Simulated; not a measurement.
**ZrN: an elastic constant from a strain scan**

Method: DFT PBE, scalar-relativistic, plane waves, PAW. Settings: plane waves to 420 eV, k-mesh 18×18×10 (Γ-centred), Gaussian smearing 0.15 eV. No spin polarisation. Energies are free energies at this smearing, counted from the undisturbed cell; pressure is positive in compression.

The starting cell (relaxed at this level; this form isn't the usual structure):

```yaml
crystal:
  lattice:
    - [3.19266, 0.00000, 0.00000]
    - [-1.59633, 2.76493, 0.00000]
    - [0.00000, 0.00000, 5.49403]
  atoms:
    - { symbol: Zr, position: [0.33333, 0.66667, 0.25000] }
    - { symbol: Zr, position: [0.66667, 0.33333, 0.75000] }
    - { symbol: N, position: [0.00000, 0.00000, 0.00000] }
    - { symbol: N, position: [0.00000, 0.00000, 0.50000] }
```

The cell is strained by ε times the Voigt pattern (0, 0, 0, 1, 0, 0) (xx, yy, zz, yz, xz, xy; engineering shear) with fractional coordinates fixed. The cell holds 4 atoms in V0 = 48.50 Å³. The stress column is τ = (1/V0) dE/dε, got from the stress tensor σ (compression positive) at each point as −det(1 + εP) σ : P(1 + εP)⁻¹, with P the pattern as a tensor.

| ε | ΔE (meV/atom) | τ (GPa) |
| --- | --- | --- |
| -0.0175 | 1.299 | -1.966 |
| -0.0150 | 0.953 | -1.685 |
| -0.0125 | 0.661 | -1.403 |
| -0.0100 | 0.421 | -1.122 |
| -0.0075 | 0.234 | -0.842 |
| -0.0050 | 0.102 | -0.561 |
| -0.0025 | 0.024 | -0.280 |
| 0.0000 | 0.000 | 0.000 |
| 0.0025 | 0.024 | 0.280 |
| 0.0050 | 0.102 | 0.561 |
| 0.0075 | 0.234 | 0.842 |
| 0.0100 | 0.421 | 1.122 |
| 0.0125 | 0.661 | 1.403 |
| 0.0150 | 0.953 | 1.685 |
| 0.0175 | 1.299 | 1.966 |
| 0.0200 | ? | ? |

Q: Which combination of elastic constants does this scan measure, and how large is it?

A: For small ε, τ = τ0 + Kε with K = pᵀCp, which for this pattern is C44 in the Cartesian frame shown. The parabola through τ at ε = -0.0025, 0 and 0.0025 has slope K = 112 GPa at zero. The energies per cell, E = NΔE, of the wider pair ε = ±0.0175 give K = 2[E(ε₊)/ε₊ − E(ε₋)/ε₋]/[(ε₊ − ε₋)V0] = 112 GPa, in agreement. These are clamped-ion values.

Q: Predict the withheld row at ε = 0.0200 from the harmonic law, and compare.

A: ΔE = V0(τ0 ε + Kε²/2)/N = 1.697 meV/atom and τ = 2.24 GPa. The calculation gives 1.695 meV/atom and 2.25 GPa, a miss of 0.01 meV/atom at most, so the harmonic law still holds here.

In a metal these slopes depend on the k mesh and the smearing.

Cost: 9 runs of about 1.8 core-minutes in all, on AMD EPYC 9R45 (Zen 5) (shared hosts).